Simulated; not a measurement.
ZrN (rock salt) was relaxed and computed twice (plane waves, PAW), once with PBE and once with PBEsol.

```json
[
 {"": "cell", "run 1": "a = 4.552 Å, b = 4.552 Å, c = 4.552 Å, α = 90.00°, β = 90.00°, γ = 90.00°", "run 2": "a = b = c = 4.5946 Å, α = β = γ = 90.00°"},
 {"": "ΔH_f (eV/atom)", "run 1": "-1.92", "run 2": "-1.72"},
 {"": "B₀ by P(V) fit (GPa)", "run 1": "269", "run 2": "249"}
]
```

Question: Which run used which functional?

Answer: Run 1 is PBEsol, run 2 is PBE.

All cells were relaxed under the symmetry of their starts (and spin orders); stability against distortions was not tested throughout. Rows with no word on spin ran without spin polarisation. Spin–orbit coupling is left out wherever it is not named.

Potentials: the later of the program's two PAW sets.

The program is a plane-wave DFT code.

Formation energies count from the lowest solids of the elements computed at the same level, not from gases.
